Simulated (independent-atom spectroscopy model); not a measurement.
Simulated ion backscattering from a thin film (Rutherford cross sections with L'Ecuyer screening, mean atomic weights, no energy loss or resonances); ideal resolution, and atoms about as light as the ion give no peak. Conditions: 2 MeV ⁴He ions, scattering angle 170°.

Q: Which composition gives this spectrum?

```tsv
energy (keV)	relative intensity
1275	20.3
1810	100.0
```

In this model the signal per atom, relative to the largest, is 0.0675 for the peak at 1275, 1.00 for the peak at 1810.

A. TbCl₃
B. TbCl
C. Tb₂Cl
D. Tb₂Cl₃

A: A. Assignments: 1275 Cl, 1810 Tb. Intensity over signal per atom gives Cl 20.3/0.0675 ≈ 300, Tb 100.0/1.00 ≈ 100, in the ratio 3 : 1.
